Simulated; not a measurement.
Computed with an electronic-structure code (plane waves, PAW, 420 eV cutoff): PBEsol, scalar-relativistic, collinear spin, Γ-centred 10×10×8 mesh, 0.05 eV Gaussian smearing. The datasets are the program's generated set soft_2.

A crystal of composition XNiAs, relaxed at this level of theory, gives this pattern between 10° and 80°.

Cu Kα1 powder pattern (kinematic, no thermal factors).
```json
{"2θ (°)": "22.83", "relative intensity": "4"}
{"2θ (°)": "25.50", "relative intensity": "30"}
{"2θ (°)": "34.49", "relative intensity": "100"}
{"2θ (°)": "44.95", "relative intensity": "36"}
{"2θ (°)": "46.63", "relative intensity": "11"}
{"2θ (°)": "51.00", "relative intensity": "4"}
{"2θ (°)": "52.39", "relative intensity": "5"}
{"2θ (°)": "53.90", "relative intensity": "9"}
{"2θ (°)": "57.87", "relative intensity": "23"}
{"2θ (°)": "66.78", "relative intensity": "22"}
{"2θ (°)": "71.46", "relative intensity": "4"}
{"2θ (°)": "72.73", "relative intensity": "4"}
{"2θ (°)": "76.14", "relative intensity": "21"}
{"2θ (°)": "78.61", "relative intensity": "10"}
```

Q: Which lattice and cell does the pattern come from?

A: Hexagonal, space group P-6m2 (No. 187), a = 4.030 Å, b = 4.030 Å, c = 3.892 Å, α = 90.00°, β = 90.00°, γ = 120.00°. The line positions fix the lattice at most, not the space group, and lines under 1 % of the strongest aren't listed; this is the group of the computed cell.

The calculation on XNiAs, where X is one element, gave:

- Band gap: zero (metallic)
- Density of states at the Fermi level: 0.34 states/(eV·atom)
- Magnetic state: ferromagnetic (the only order tried)
- Site spin moments: X 6.70 μB
- Spin moment of the cell: 7.11 μB
- f electrons (orthogonalised atomic orbitals): X 7.21

Sites: As on 1f, Ni on 1d, X on 1a.

Q: Which element is X?
A. Ac
B. Th
C. Pa
D. Cm

A: D. X is Cm, so the compound is CmNiAs.

The cell came from substitution into a structure type; whether the compound takes it is for experiment to say.

Without a U the 5f levels of Cm lie too near the Fermi level, so their share of the states there, and what hangs on it, is overstated. For elements this heavy, spin–orbit coupling would shift levels and gaps; it isn't included here. The run wasn't fully tested for a lower electronic state. Site moments are of spin, integrated over atomic spheres. Only parallel moments were tried, so the real magnetic order may be another.

Run time: a run of the calculation behind this (3 atoms in its input, 2 SCF iterations) took 40 s of wall time on 4 threads of Arm Neoverse V1, with a peak memory of 0.82 GiB. Launch command: `dft run input.yaml --threads 4 --pin off --max-ram 4096MiB --backend cpu --events-out ev --progress --plain --runs-dir out`. The host was shared, so the time is rough. The program was a development build.
